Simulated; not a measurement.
An acoustic mirror alternates quarter-wave layers of high and low impedance; the larger the ratio, the fewer layers.

The reference row is α-quartz SiO2. Each row is paired with the reference. Frequency 6 GHz, 3 pairs, polycrystalline averages.

Computed with a plane-wave PAW program. density: r²SCAN, relaxed cell; longitudinal speed: r²SCAN, elastic tensor, Hill average.

Runs started from generated or typed cells of the structure named: 4H-SiC; CdO; TaC; diamond. Of the phases: diamond is metastable against graphite at zero pressure. Spin–orbit coupling is left out unless named.

Definitions used: Z = ρ v_l; layer = v_l/4f; ratio = larger Z over smaller Z; isolation ≈ 20 × 3 × log₁₀(ratio), up to a constant set by the substrate.

```csv
crystal,density (g/cm³),v_l (km/s),impedance (MRayl),quarter wave (nm),impedance ratio,isolation (dB)
4H-SiC,3.22,12.43,…,…,…,…
CdO (rock salt),8.18,5.18,42.37,216,2.645,25
BaO (rock salt),5.98,4.58,27.39,191,1.710,14
"α-quartz SiO2, reference",2.64,6.07,16.02,253,1.000,0
Ti3SiC2 (P6₃/mmc),4.51,9.33,…,…,…,…
NbC (rock salt),7.74,8.78,67.96,366,4.242,38
LiI (rock salt),4.08,3.09,…,…,…,…
TaC (rock salt),14.43,6.71,96.83,280,6.044,47
diamond,3.54,18.29,64.75,762,4.042,36
```

Question: Complete the blanks.

Answer: 
- 4H-SiC: Z = 3.22 × 12.43 = 40.02 MRayl; quarter wave: 12.43 km/s/(4 × 6 GHz) = 518 nm; impedance ratio: larger of 40.02/16.02 and its inverse = 2.498; isolation: 20 × 3 × log₁₀(2.498) = 24 dB.
- LiI: Z = 4.08 × 3.09 = 12.61 MRayl; quarter wave: 3.09 km/s/(4 × 6 GHz) = 129 nm; impedance ratio: larger of 12.61/16.02 and its inverse = 1.270; isolation: 20 × 3 × log₁₀(1.270) = 6 dB.
- Ti3SiC2: Z = 4.51 × 9.33 = 42.08 MRayl; quarter wave: 9.33 km/s/(4 × 6 GHz) = 389 nm; impedance ratio: larger of 42.08/16.02 and its inverse = 2.627; isolation: 20 × 3 × log₁₀(2.627) = 25 dB.

Ranking by impedance ratio, highest first: TaC (6.044 ± 0.19), NbC (4.242 ± 0.13), diamond (4.042 ± 0.13), CdO (2.645 ± 0.084) ≈ Ti3SiC2 (2.627 ± 0.083), 4H-SiC (2.498 ± 0.079), BaO (1.710 ± 0.054), LiI (1.270 ± 0.040). The ± follows from allowances picked for this note (density 1 %, longitudinal speed 3 %), carried to first order and added in quadrature, each row's own inputs moving alone; ≈ joins neighbours closer than their two ± added in quadrature.

Sputtered films are textured or amorphous and softer than these crystals; shear waves need a mirror of their own. Where several phases of a formula are at hand, those over 0.1 eV/atom above the lowest were not drawn (by r²SCAN where it compared them, else by the largest value; a layered or molecular lowest phase counts only with a dispersion term); other phases could lie lower still. Rows are a sample by related chemistry or structure, familiar materials first, kept where one row at least reaches a ratio of 2.5. Limits of the draw: impedance over 8 MRayl; for moduli and speeds, an anisotropy index under 2.5, no layered crystals; no unfamiliar magnets, and cubic perovskites only if shown or known to be stable. As a rule kept out of such tables: 4f compounds, open-shell compounds run without a Hubbard term, cells found unstable in the tests at hand, cells close to a higher symmetry, and runs set to a pressure or over 12 % in volume from the crystal's fullest run.
